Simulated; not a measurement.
YOF in space group R-3m (No. 166; Y on 6c, O on 6c, F on 6c) under volume change, DFT-LDA with PAW potentials, shape and atoms relaxed at each volume.

```json
[
 {"V (Å³/atom)": "11.360", "E − E(relaxed) (meV/atom)": "60.1", "P (GPa)": "18.68", "gap on the k-mesh (eV)": "5.10"},
 {"V (Å³/atom)": "11.735", "E − E(relaxed) (meV/atom)": "25.2", "P (GPa)": "11.40", "gap on the k-mesh (eV)": "5.05"},
 {"V (Å³/atom)": "12.109", "E − E(relaxed) (meV/atom)": "6.0", "P (GPa)": "5.23", "gap on the k-mesh (eV)": "5.01"},
 {"V (Å³/atom)": "12.484", "E − E(relaxed) (meV/atom)": "0.0", "P (GPa)": "0.01", "gap on the k-mesh (eV)": "4.96"},
 {"V (Å³/atom)": "12.858", "E − E(relaxed) (meV/atom)": "5.3", "P (GPa)": "-4.41", "gap on the k-mesh (eV)": "4.91"},
 {"V (Å³/atom)": "13.233", "E − E(relaxed) (meV/atom)": "20.0", "P (GPa)": "-8.06", "gap on the k-mesh (eV)": "4.87"},
 {"V (Å³/atom)": "13.607", "E − E(relaxed) (meV/atom)": "42.3", "P (GPa)": "-10.99", "gap on the k-mesh (eV)": "4.83"}
]
```

Task: What does a third-order Birch–Murnaghan fit give for V₀, B₀ and B′?

Result: V₀ = 12.48 Å³/atom, B₀ = 158 GPa, B′ = 4.8.

Task: How does the gap respond to pressure near equilibrium?

Result: dE_g/d ln V ≈ -1.5 eV, so dE_g/dP = −(dE_g/d ln V)/B₀ ≈ 9.6 meV/GPa (for the gap sampled on this mesh).

The first step of the workflow began from a Materials Project structure, measured or hypothetical; the Crystallography Open Database files this formula in space group No. 166, but the cells were not matched. Its standing as an ambient phase is unchecked. The LDA relaxation kept the symmetry of its start; of distortions, only those at the zone centre were tested. No spin polarisation was allowed. Spin–orbit coupling is left out wherever it is not named.

Potentials: the later of the program's two PAW sets.
